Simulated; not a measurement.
The relaxed structure here is a generated cell of Be: the first start was made by placing the elements on the sites of a structure type, and the end was not matched to a known phase here, so it may be hypothetical. Known forms of Be include space group No. 194.

A relaxed structure of Be. Space group Pa-3 (No. 205). Method: r2SCAN (plane waves to 500 eV, PAW, scalar-relativistic).

Space group Pa-3 (No. 205); a = b = c = 4.030 Å, α = β = γ = 90.00°

```json
[
 {"atom": "Be", "site": "8c", "symmetry": ".3.", "x": "0.1459", "y": "0.1459", "z": "0.1459"}
]
```

- Volume per atom: 8.18 Å³
- Density: 1.83 g/cm³
- Band gap: zero (metallic)
- Density of states at the Fermi level: about 0.14 states/eV/atom (0.05 eV Fermi–Dirac broadening, 12×12×12 k-mesh)
- Shortest distances: Be–Be 2.04 Å
- k-mesh: 12×12×12

No spin polarisation in the result.

The run could not lose the symmetry of its start: the end is stationary, and may be a saddle point rather than a minimum.
